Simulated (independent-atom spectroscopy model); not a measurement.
# LaTbC₄: ion backscattering

Material: LaTbC₄, density 6.174 g/cm³ (from a DFT-relaxed cell). Simulated ion backscattering from a thin film (Rutherford cross sections with L'Ecuyer screening, mean atomic weights, no energy loss or resonances); ideal resolution, and atoms about as light as the ion give no peak.

Input settings:

```yaml
task: "rbs"
elements: ["La", "Tb", "C"]
counts: [1, 1, 4]
density: 6.174   # g/cm^3
ion: "H"
ion_energy: 0.2   # MeV
scattering_angle: 165   # deg
```

Conditions: 0.2 MeV ¹H ions, scattering angle 165°.

```csv
energy (keV),assignment,relative intensity,kinematic factor,cross section (b/sr)
143.7,C,3.6,0.7185,1.19
194.4,La,77.7,0.9719,103
195.1,Tb,100.0,0.9754,133
```
